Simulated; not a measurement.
MgTe:
```cif
data_Mg2Te2
_chemical_formula_sum 'Mg2 Te2'
_space_group_name_H-M_alt 'P63/mmc'
_space_group_IT_number 194
_space_group_name_Hall '-P 6c 2c'
_cell_length_a 4.13703
_cell_length_b 4.13703
_cell_length_c 6.74182
_cell_angle_alpha 90.000
_cell_angle_beta 90.000
_cell_angle_gamma 120.000
loop_
_atom_site_label
_atom_site_type_symbol
_atom_site_symmetry_multiplicity
_atom_site_Wyckoff_symbol
_atom_site_fract_x
_atom_site_fract_y
_atom_site_fract_z
_atom_site_occupancy
Mg1 Mg 2 a 0.00000 0.00000 0.00000 1
Te1 Te 2 c 0.33333 0.66667 0.25000 1
```

Relaxed with LDA (plane waves, PAW). Indices refer to the conventional cell of P6_3/mmc, a = b = 4.137 Å, c = 6.742 Å, α = β = 90.00°, γ = 120.00°.

Question: Simulate the powder diffraction pattern (neutron, λ = 1.5401 Å; lines above 1 %) up to 2θ = 90°.

Answer: Simulated powder pattern, neutron, λ = 1.5401 Å (kinematic, ideal powder, no thermal factors, coherent scattering alone; the 30 strongest lines at most, above 1 %, up to 2θ = 90°):

| 2θ (°) | d (Å) | I/Imax (%) | hkl |
|---|---|---|---|
| 24.82 | 3.583 | 9.3 | (1 0 -1 0) |
| 28.17 | 3.164 | 60 | (1 0 -1 1) |
| 36.56 | 2.455 | 100 | (1 0 -1 2) |
| 43.71 | 2.069 | 66 | (1 1 -2 0) |
| 47.72 | 1.904 | 23 | (1 0 -1 3) |
| 50.92 | 1.791 | 2.5 | (2 0 -2 0) |
| 52.82 | 1.731 | 19 | (2 0 -2 1) |
| 54.37 | 1.685 | 15 | (0004) |
| 58.26 | 1.582 | 45 | (2 0 -2 2) |
| 60.65 | 1.525 | 3.8 | (1 0 -1 4) |
| 66.70 | 1.401 | 14 | (2 0 -2 3) |
| 69.31 | 1.354 | 3.1 | (2 1 -3 0) |
| 70.90 | 1.328 | 25 | (2 1 -3 1) |
| 72.22 | 1.307 | 61 | (1 1 -2 4) |
| 75.21 | 1.262 | 12 | (1 0 -1 5) |
| 75.59 | 1.257 | 63 | (2 1 -3 2) |
| 77.70 | 1.228 | 2.7 | (2 0 -2 4) |
| 80.30 | 1.194 | 27 | (3 0 -3 0) |
| 83.20 | 1.160 | 21 | (2 1 -3 3) |

The workflow started from a Materials Project entry (that database holds measured and hypothetical structures alike); the Crystallography Open Database copy checked does not list it. COD files the formula under space group No. 186. Its standing as an ambient phase is unchecked. The cell was relaxed with LDA under the symmetry of its start; its stability against distortions is not shown here. Spin–orbit coupling is left out wherever it is not named.

Potentials: the later of the program's two PAW sets.
